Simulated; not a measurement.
BeSnN2 (R-3m), relaxed and computed with several functionals (plane waves, PAW).

```csv
functional,a (Å),c (Å),V (Å³/atom),gap (eV),ΔH_f (eV/atom),B₀ by P(V) fit (GPa),electron conductivity mass (mₑ)
r²SCAN,3.293,15.722,12.31,1.81,-0.24,159,0.21
PBEsol,?,?,?,?,?,?,?
PBE,3.330,15.830,12.67,1.23,-0.08,140,0.20
```

Problem. Fill in the missing entries.

Solution. 
- PBEsol, a (Å): 3.292
- PBEsol, c (Å): 15.765
- PBEsol, V (Å³/atom): 12.33
- PBEsol, gap (eV): 1.33
- PBEsol, ΔH_f (eV/atom): -0.18
- PBEsol, B₀ by P(V) fit (GPa): 152
- PBEsol, electron conductivity mass (mₑ): 0.20

Typed or built starts, not in the databases checked: BeSnN2, R-3m (Sn on 3b, Be on 3a, N on 6c). All cells were relaxed under the symmetry of their starts (and spin orders); stability against distortions was not tested throughout. Spin–orbit coupling is left out wherever it is not named.

Potentials: the later of the program's two PAW sets.

The program is a plane-wave DFT code.

Formation energies count from the lowest solids of the elements computed at the same level, not from gases.
